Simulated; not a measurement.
Input:

Input:
```yaml
crystal:
  lattice:
    - [-3.3530198362, 3.3530198362, 2.7167853526]
    - [3.3530198362, -3.3530198362, 2.7167853526]
    - [3.3530198362, 3.3530198362, -2.7167853526]
  atoms:
    - { symbol: Zr, position: [0.1538373821, 0.6538373821, 0.8076747641] }
    - { symbol: Zr, position: [0.8461626179, 0.3461626179, 0.1923252359] }
    - { symbol: Zr, position: [0.6538373821, 0.8461626179, 0.5] }
    - { symbol: Zr, position: [0.3461626179, 0.1538373821, 0.5] }
    - { symbol: Ga, position: [0.75, 0.75, 0.0] }
    - { symbol: Ga, position: [0.25, 0.25, 0.0] }
kpoints:
  mp_grid: { grid: [10, 10, 10] }
hamiltonian:
  xc: r2scan
  pseudopotentials: { paw: { folder: ./paw }, kind: paw }
scf:
  occupations: { method: gaussian, width: 0.1 }
relax:
  f_tol: 0.01
  max_steps: 60
  cell: { stress_tol: 0.008 }
output: { eigenvalues: true }
```

Output (shortened):

```
Pseudopotential: Zr, paw, valence charge 12
Pseudopotential: Ga, paw, valence charge 13
Functional definition: r2SCAN
Crystal: 6 atoms, lattice volume = 122.176 Å³
Basis set: ecut = 500 eV, 3089 PW (Γ), exchange–correlation on 160×160×160 points (64 copies of the dense FFT grid, shifted against one another)
Bands: 45, of which v1, the nominal top of the filled ones, is band 37 counted from 1 (36 counted from 0)
Symmetry: 16 space group operations
Space group: I4/mcm (ITA 140), of the structure as read, at distance tolerance 5.0e-5 Å
k-points: 102 of 1000
SCF iter   1: F=—  HF=-24364.365000 eV  |F-HF|=—  |Δ(HF+E_count)|=         —  Δρ=4.14e-2  dr2=3.17e0  dr2_τ=2.95e-2  ethr=3.10e-3  ⟨swp⟩=5.7  Hψ=15268  notcnv=0
preconditioner: auto → Kerker (q_TF=auto, 2.510 Å⁻¹)
SCF iter   2: F=—  HF=-24364.038827 eV  |F-HF|=—  |Δ(HF+E_count)|=   3.26e-1  Δρ=2.30e-2  dr2=8.62e-1  dr2_τ=1.18e-2  ethr=3.10e-3  ⟨swp⟩=2.0  Hψ=8181  notcnv=0  defer=183
SCF iter   3: F=—  HF=-24364.006864 eV  |F-HF|=—  |Δ(HF+E_count)|=   3.20e-2  Δρ=1.18e-2  dr2=2.86e-1  dr2_τ=4.06e-3  ethr=1.16e-3  ⟨swp⟩=2.0  Hψ=7182  notcnv=0  defer=183
SCF iter   4: F=—  HF=-24363.994409 eV  |F-HF|=—  |Δ(HF+E_count)|=   1.25e-2  Δρ=3.88e-3  dr2=9.94e-3  dr2_τ=3.42e-4  ethr=3.86e-4  ⟨swp⟩=2.0  Hψ=7239  notcnv=0  defer=184
SCF iter   5: F=—  HF=-24363.995429 eV  |F-HF|=—  |Δ(HF+E_count)|=   1.02e-3  Δρ=8.24e-4  dr2=6.03e-4  dr2_τ=2.12e-5  ethr=1.34e-5  ⟨swp⟩=2.3  Hψ=7020  notcnv=0  defer=184
SCF iter   6: F=—  HF=-24363.995395 eV  |F-HF|=—  |Δ(HF+E_count)|=   3.31e-5  Δρ=2.54e-4  dr2=3.37e-5  dr2_τ=2.39e-6  ethr=8.15e-7  ⟨swp⟩=2.0  Hψ=6525  notcnv=0  defer=184
SCF iter   7: F=—  HF=-24363.995421 eV  |F-HF|=—  |Δ(HF+E_count)|=   2.58e-5  Δρ=5.52e-5  dr2=4.52e-6  dr2_τ=2.78e-7  ethr=4.56e-8  ⟨swp⟩=2.1  Hψ=7330  notcnv=0  defer=184
SCF iter   8: F=—  HF=-24363.995422 eV  |F-HF|=—  |Δ(HF+E_count)|=   3.50e-7  Δρ=1.55e-5  dr2=2.62e-7  dr2_τ=9.29e-9  ethr=6.10e-9  ⟨swp⟩=2.3  Hψ=6640  notcnv=0  defer=184
SCF iter   9: F=-24363.995422 eV  HF=-24363.995422 eV  |F-HF|=1.72e-9  |Δ(HF+E_count)|=   9.75e-8  Δρ=2.92e-6  dr2=1.15e-8  dr2_τ=1.05e-9  ethr=1.35e-10  ⟨swp⟩=10.5  Hψ=20093  notcnv=0
SCF 1 converged in 9 iterations: F = -24363.995422 eV  dr2 = 1.15e-8
relax step   1: F+E_penalty+E_count = -24363.99542161 eV  Δ(F+E_penalty+E_count) = +0.000e0 eV  max|allowed force component| = 1.888e-4 eV/Å  Δτ_max = 0.0000 Å  P = +0.025 GPa  Ω = 122.176 Å³  (9 SCF iters, dr2 threshold 1.00e-7 eV, accepted)
Crystal: 6 atoms, lattice volume = 122.241 Å³
iter 1 solved again at ethr=1.43e-8 eV; its pass at ethr=3.10e-3 eV (dr2=1.06e-5 eV) is discarded
SCF iter   1: F=—  HF=-24363.995328 eV  |F-HF|=—  |Δ(HF+E_count)|=         —  Δρ=6.88e-5  dr2=1.27e-5  dr2_τ=3.93e-5  ethr=1.43e-8  ⟨swp⟩=3.0  Hψ=22268  notcnv=0
preconditioner: auto → Kerker (q_TF=auto, 2.509 Å⁻¹)
SCF iter   2: F=—  HF=-24363.995391 eV  |F-HF|=—  |Δ(HF+E_count)|=   6.33e-5  Δρ=3.95e-5  dr2=4.78e-6  dr2_τ=8.31e-8  ethr=1.43e-8  ⟨swp⟩=2.0  Hψ=8401  notcnv=0
SCF iter   3: F=—  HF=-24363.995390 eV  |F-HF|=—  |Δ(HF+E_count)|=   7.44e-7  Δρ=1.47e-5  dr2=5.99e-7  dr2_τ=3.65e-8  ethr=6.46e-9  ⟨swp⟩=2.0  Hψ=5510  notcnv=0
SCF iter   4: F=—  HF=-24363.995390 eV  |F-HF|=—  |Δ(HF+E_count)|=   5.06e-8  Δρ=6.95e-6  dr2=4.44e-8  dr2_τ=1.94e-9  ethr=8.09e-10  ⟨swp⟩=2.0  Hψ=6745  notcnv=0
SCF iter   5: F=—  HF=-24363.995390 eV  |F-HF|=—  |Δ(HF+E_count)|=   1.28e-8  Δρ=3.39e-6  dr2=1.35e-8  dr2_τ=4.40e-10  ethr=1.83e-11  ⟨swp⟩=4.1  Hψ=14860  notcnv=0
SCF iter   6: F=-24363.995390 eV  HF=-24363.995390 eV  |F-HF|=1.02e-10  |Δ(HF+E_count)|=   2.48e-9  Δρ=1.02e-6  dr2=1.65e-9  dr2_τ=5.17e-11  ethr=1.83e-11  ⟨swp⟩=4.0  Hψ=16274  notcnv=0
SCF 2 converged in 6 iterations: F = -24363.995390 eV  dr2 = 1.65e-9
relax step   2: F+E_penalty+E_count = -24363.99539027 eV  Δ(F+E_penalty+E_count) = +3.134e-5 eV  max|allowed force component| = 3.706e-4 eV/Å  Δτ_max = 0.0002 Å  P = -0.039 GPa  Ω = 122.241 Å³  energy of the carried Pulay correction = -3.752e-5 eV  (6 SCF …
Crystal: 6 atoms, lattice volume = 122.196 Å³
iter 1 solved again at ethr=2.72e-9 eV; its pass at ethr=3.10e-3 eV (dr2=2.02e-6 eV) is discarded
SCF iter   1: F=—  HF=-24363.995409 eV  |F-HF|=—  |Δ(HF+E_count)|=         —  Δρ=2.65e-5  dr2=2.29e-6  dr2_τ=8.73e-6  ethr=2.72e-9  ⟨swp⟩=2.5  Hψ=20933  notcnv=0
preconditioner: auto → Kerker (q_TF=auto, 2.509 Å⁻¹)
SCF iter   2: F=—  HF=-24363.995424 eV  |F-HF|=—  |Δ(HF+E_count)|=   1.49e-5  Δρ=1.53e-5  dr2=7.75e-7  dr2_τ=9.25e-9  ethr=2.72e-9  ⟨swp⟩=2.0  Hψ=8399  notcnv=0
SCF iter   3: F=—  HF=-24363.995424 eV  |F-HF|=—  |Δ(HF+E_count)|=   1.21e-7  Δρ=5.85e-6  dr2=8.66e-8  dr2_τ=4.69e-9  ethr=1.05e-9  ⟨swp⟩=2.3  Hψ=6449  notcnv=0
SCF iter   4: F=-24363.995424 eV  HF=-24363.995424 eV  |F-HF|=4.09e-9  |Δ(HF+E_count)|=   1.51e-8  Δρ=2.93e-6  dr2=6.83e-9  dr2_τ=5.20e-10  ethr=1.28e-11  ⟨swp⟩=3.0  Hψ=19296  notcnv=0
SCF 3 converged in 4 iterations: F = -24363.995424 eV  dr2 = 6.83e-9
relax step   3: F+E_penalty+E_count = -24363.99542352 eV  Δ(F+E_penalty+E_count) = -3.325e-5 eV  max|allowed force component| = 1.063e-4 eV/Å  Δτ_max = 0.0001 Å  P = +0.003 GPa  Ω = 122.196 Å³  energy of the carried Pulay correction = -1.181e-5 eV  (4 SCF …
Crystal: 6 atoms, lattice volume = 122.196 Å³
iter 1 solved again at ethr=8.14e-8 eV; its pass at ethr=3.10e-3 eV (dr2=6.02e-5 eV) is discarded
SCF iter   1: F=—  HF=-24363.995433 eV  |F-HF|=—  |Δ(HF+E_count)|=         —  Δρ=3.47e-6  dr2=7.76e-9  dr2_τ=4.29e-9  ethr=8.14e-8  ⟨swp⟩=3.1  Hψ=28435  notcnv=0
preconditioner: auto → Kerker (q_TF=auto, 2.509 Å⁻¹)
SCF iter   2: F=—  HF=-24363.995433 eV  |F-HF|=—  |Δ(HF+E_count)|=   8.21e-7  Δρ=1.54e-6  dr2=2.20e-9  dr2_τ=5.95e-10  ethr=1.05e-11  ⟨swp⟩=3.0  Hψ=10014  notcnv=0
SCF iter   3: F=—  HF=-24363.995433 eV  |F-HF|=—  |Δ(HF+E_count)|=  4.44e-10  Δρ=1.04e-6  dr2=1.05e-9  dr2_τ=6.89e-11  ethr=2.97e-12  ⟨swp⟩=2.0  Hψ=5763  notcnv=0
SCF iter   4: F=—  HF=-24363.995433 eV  |F-HF|=—  |Δ(HF+E_count)|=  1.42e-10  Δρ=2.74e-7  dr2=4.25e-11  dr2_τ=2.90e-11  ethr=1.42e-12  ⟨swp⟩=3.0  Hψ=8572  notcnv=0
SCF iter   5: F=—  HF=-24363.995433 eV  |F-HF|=—  |Δ(HF+E_count)|=  1.82e-11  Δρ=1.08e-7  dr2=1.06e-11  dr2_τ=3.77e-13  ethr=1.00e-12  ⟨swp⟩=1.0  Hψ=4590  notcnv=0
SCF iter   6: F=-24363.995433 eV  HF=-24363.995433 eV  |F-HF|=7.28e-12  |Δ(HF+E_count)|=    0.00e0  Δρ=3.08e-8  dr2=1.36e-12  dr2_τ=7.45e-14  ethr=1.00e-12  ⟨swp⟩=4.3  Hψ=18449  notcnv=0
SCF 4 converged in 6 iterations: F = -24363.995433 eV  dr2 = 1.36e-12
relax step   4: F+E_penalty+E_count = -24363.99543349 eV  Δ(F+E_penalty+E_count) = -9.973e-6 eV  max|allowed force component| = 1.024e-4 eV/Å  Δτ_max = 0.0000 Å  P = +0.003 GPa  Ω = 122.196 Å³  stress off target by 3.54e-3 GPa  SCF on the basis re-selected at …
basis re-selected at this cell: Δ(F+E_penalty+E_count) = -9.973e-6 eV, ΔP = +0.000 GPa vs the last step
the relaxation is at rest under the 16 symmetry operations that the run kept from its start: a minimum is not shown …
SCF converged after 6 iterations
Stability not checked: this state was not tested for a lower state beside it, because too few of the mixer's solves of this state at the end of the SCF gave a …
Free energy (F): -24363.995433 eV
Harris-Foulkes:  -24363.995433 eV  (|F-HF|=7.28e-12)
Internal energy: -24363.970727 eV  (E = F + TS)
E sigma→0 (E₀):  -24363.983080 eV
Entropy (-TS):   -0.024706 eV (-4.118 meV/atom)
Fermi energy:    13.123266 eV
--- Per-component energies (eV) ---
  E_band       = -421.201335
  E_kinetic    = 1484.605379
  E_local      = -4998.258298  (includes V_loc(G=0)·N_el)
  E_nonlocal   = 111.395063
  E_hartree    = 2533.923166
  E_xc         = -711.017952
  E_vxc        = -925.032448  (∫ρ·V_xc dr)
  E_paw        = -15931.202694  (= ΣΔE_a)
  E_vpaw       = -1215.912183  (= ΣTr[D̂ρ^β])
  E_aug_tail   = 0.000029  (compensation charges beyond the density's cutoff)
  E_vtau       = 54.154776  (kinetic-family band-sum trace: ∫τ·v_τ [+ j·A + Jᵃ·Aᵃ] dr)
  E_ewald      = -6851.450321
  E_core_change = -1.965098  (= ΣΔE_core)
  E_smearing   = -0.024706  (= −TS)
  E_closure    = 0.000000  (closes the sum)
  Σ components = -24363.995433   (vs F -24363.995433, Δ=0.00e0)
  [band-id]    e_kinetic+e_local+e_nonlocal+2·e_hartree+e_vxc+e_vpaw+e_augmentation_tail+e_vtau = -421.201351   (vs E_band -421.201335, Δ=-1.63e-5)
--- Forces (eV/Å), atoms counted from 1 ---
  atom   1  Zr    -0.00010240    -0.00010240     0.00000000
  atom   2  Zr     0.00010240     0.00010240     0.00000000
  atom   3  Zr     0.00010240    -0.00010240     0.00000000
  atom   4  Zr    -0.00010240     0.00010240     0.00000000
  atom   5  Ga     0.00000000     0.00000000     0.00000000
  atom   6  Ga     0.00000000     0.00000000     0.00000000
  max |Σ_I F_I| component: 2.60e-18 eV/Å
--- Stress (GPa, compression-positive) ---
        0.003542       0.000000       0.000000
        0.000000       0.003542       0.000000
        0.000000       0.000000       0.001592
  P = ⅓ Tr σ = 0.0029 GPa (0.029 kbar)
--- Band table (eV; the first three rows and the last of 102) ---
  k-point 0: bands = ["-37.0078", "-36.9352", "-36.8630", "-36.8630", "-14.6200", "-14.5968", "-14.3602", "-14.3602", "-14.3139", "-14.3139", "-14.2650", "-14.2234", "-14.1857", "-13.9348", "-13.9006", "-13.9006", "-1.4024", "-1.2578", "-1.2578", "-1.1068", …
  k-point 1: bands = ["-37.0056", "-36.9350", "-36.8655", "-36.8630", "-14.6130", "-14.6026", "-14.3596", "-14.3526", "-14.3487", "-14.3142", "-14.2229", "-14.2184", "-14.1910", "-13.9377", "-13.9149", "-13.9008", "-1.4022", "-1.2586", "-1.2561", "-1.1067", …
  k-point 2: bands = ["-36.9997", "-36.9340", "-36.8725", "-36.8630", "-14.6160", "-14.5899", "-14.4012", "-14.3558", "-14.3257", "-14.3152", "-14.2175", "-14.1949", "-14.1641", "-13.9520", "-13.9467", "-13.9015", "-1.4018", "-1.2607", "-1.2515", "-1.1067", …
  k-point 101: bands = ["-36.9446", "-36.9219", "-36.9017", "-36.9017", "-14.6399", "-14.5878", "-14.4226", "-14.3733", "-14.2901", "-14.2901", "-14.1878", "-14.1133", "-14.0248", "-14.0248", "-14.0229", "-14.0229", "-1.3983", "-1.2466", "-1.2466", "-1.1178", …
--- Relaxed structure (3 steps of the walk, 3 accepted, 1 SCFs on fresh bases) ---
  F+E_penalty+E_count = -24363.99543349 eV   max|allowed force component| = 1.024e-4 eV/Å   (the final SCF, on the basis selected at the relaxed cell)
  cell:  # Å, volume = 122.1964 Å³
    - [-3.35246209134927, 3.35246209134927, 2.718133088913356]
    - [3.35246209134927, -3.35246209134927, 2.718133088913356]
    - [3.35246209134927, 3.35246209134927, -2.718133088913356]
  atoms:
    - { symbol: Zr, position: [0.15385010227856508, 0.6538501022785651, 0.80770020455713] }
    - { symbol: Zr, position: [0.8461498977214348, 0.34614989772143495, 0.19229979544287001] }
    - { symbol: Zr, position: [0.6538501022785649, 0.8461498977214349, 0.5] }
    - { symbol: Zr, position: [0.346149897721435, 0.15385010227856494, 0.49999999999999994] }
    - { symbol: Ga, position: [0.7499999999999999, 0.7499999999999999, 0.0] }
    - { symbol: Ga, position: [0.25, 0.25, 0.0] }
```

Cost: about 6 core-minutes (a rough figure) on shared cores.

The workflow started from a Materials Project entry (that database holds measured and hypothetical structures alike); the Crystallography Open Database files this formula in space group No. 140, but the cells were not matched. Its standing as an ambient phase is unchecked. The cell was relaxed with r²SCAN under the symmetry of its start; whether a distortion lowers the energy is not shown. The run is not spin-polarised. Spin–orbit coupling is left out wherever it is not named.

Potentials: the earlier of the program's two PAW sets. The files were generated under PBE; for other functionals the program regenerates the frozen cores, and for LDA and PBEsol the local potential too.

The program is a plane-wave DFT code.
